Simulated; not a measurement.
Mg2SeS in space group P-4m2 (No. 115; Mg on 2g, Se on 1b, S on 1d) at seven volumes, DFT-PBEsol with PAW potentials, shape and atoms relaxed at each. One row is withheld.

```csv
V (Å³/atom),P (GPa),gap on the k-mesh (eV)
22.110,5.98,2.98
22.839,3.68,2.91
23.568,1.70,2.82
24.297,0.00,2.71
25.026,-1.46,2.60
25.755,?,?
26.483,-3.78,2.39
```

Fit the shown pressures and predict the withheld one.

P = (3/2)B₀(x^(7/2) − x^(5/2))[1 + (3/4)(B′ − 4)(x − 1)] with x = (V₀/V)^(2/3). Least squares on the six rows gives V₀ = 24.298 Å³/atom, B₀ = 52.3 GPa, B′ = 4.07. At V = 25.755, x = 0.9619 and P = -2.71 GPa. The run itself gave -2.71 GPa.

Do the same for the gap.

A parabola in y = ln(V/V₀) gives E_g = 2.71 + (-3.4)y + (-5)y² eV; at y = 0.0582 that is 2.50 eV. The run gave 2.49 eV.

The first step of the workflow began from a Materials Project structure, measured or hypothetical; the Crystallography Open Database copy checked does not list it. Whether it is the stable phase at ambient conditions was not checked. The PBEsol relaxation kept the symmetry of its start; of distortions, only those at the zone centre were tested. Spin–orbit coupling is left out wherever it is not named.

Potentials: the later of the program's two PAW sets.
